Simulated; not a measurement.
PaTe in the WC-type structure

The computed numbers are results of PBEsol, scalar-relativistic (collinear spin) in a plane-wave PAW code at 420 eV, Γ-centred 10×10×8 mesh, 0.05 eV Gaussian smearing; PAW files: the program's generated set soft_2.

Space group P-6m2 (No. 187). a = 3.687 Å, b = 3.687 Å, c = 4.520 Å, α = 90.00°, β = 90.00°, γ = 120.00°
```
atom  site  symmetry       x       y       z
  Pa    1a      -6m2  0.0000  0.0000  0.0000
  Te    1f      -6m2  0.6667  0.3333  0.5000
```

This is a trial structure: such lanthanide and actinide compounds mostly take the rock-salt structure.

Magnetic state: ferromagnetic, site spin moments Pa 0.53 μB.

The cell above was scaled in volume, and shape and atoms were relaxed at each volume within its symmetry. Energies are counted from the cell above.

The cell is relaxed to zero pressure at this level.

```csv
V (Å³/atom),ΔE (meV/atom),P (GPa),largest moment (μB)
25.54,6.6,2.4,0.00
26.07,1.2,0.8,0.17
26.60,0.0,-0.1,0.53
27.13,1.5,-1.3,0.68
27.66,7.6,-2.6,0.73
```

**Question.** Can a bulk modulus be trusted from these points?

**Answer.** No. The site moments jump between neighbouring points, so the points belong to different magnetic states and not to one curve.

The magnetic state changes along the curve.

No spin–orbit coupling, a notable omission for heavy elements. The run wasn't fully tested for a lower electronic state. Site moments are of spin, integrated over atomic spheres. No antiparallel order was tried. The run is a metal.

Cost: 5 of the runs behind this (inputs of 2 atoms) took 21 to 29 s of wall time each (median 25 s), on 4 threads of Arm Neoverse V1. Launch command: `dft run input.yaml --threads 4 --pin off --max-ram 4096MiB --backend cpu --events-out ev --progress --plain --runs-dir out`. The hosts were shared with other jobs. The program was a development build.
